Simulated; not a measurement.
Nb2CS2 in space group P-3m1 (No. 164; Nb on 2d, S on 2d, C on 1a) is relaxed with PBE in a plane-wave PAW code. What lattice parameters of the conventional cell result?

a = 3.282 Å, c = 9.509 Å.

Give the free coordinates with the occupied sites.

In one choice of origin and axes:

```csv
atom,site,symmetry,x,y,z
Nb,2d,3m.,0.3333,0.6667,0.1253
S,2d,3m.,0.6667,0.3333,0.2977
C,1a,-3m.,0.0000,0.0000,0.0000
```

Is it a metal or does it have a gap at this level?

No gap at this level.

The workflow started from an entry of the Crystallography Open Database (COD), which files this formula under 2 space groups. Its standing as an ambient phase is unchecked. The cell was relaxed with PBE under the symmetry of its start; whether a distortion lowers the energy is not shown. The run is not spin-polarised. A crystal of weakly bound layers computed without a dispersion correction: the cell and the soft elastic constants depend strongly on that. Spin–orbit coupling is left out wherever it is not named.

Potentials: the later of the program's two PAW sets.
